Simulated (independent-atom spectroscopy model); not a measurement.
Electron backscattering and penetration of SmHoO₃

Material: SmHoO₃, density 8.226 g/cm³ (from a DFT-relaxed cell). Monte Carlo simulation with 6000 electron tracks, free-atom Dirac elastic cross sections and the Joy-Luo stopping power; no straggling, secondaries or channelling.

Beam tilt 0° from the normal.

```
beam (keV)  backscatter coefficient  mean exit energy / beam energy  depth holding 99 % of tracks (nm)  median deposition depth (nm)  radius holding 90 % of exits (nm)
         5                     0.37                            0.73                                140                            42                                 67
        20                     0.40                            0.74                               1100                           340                                600
        25                     0.41                            0.74                               1700                           490                                900
```

Run: 1.2 s of CPU time on 1 thread of Intel(R) Xeon(R) Processor @ 2.60GHz (shared host), peak memory 0.87 GiB.
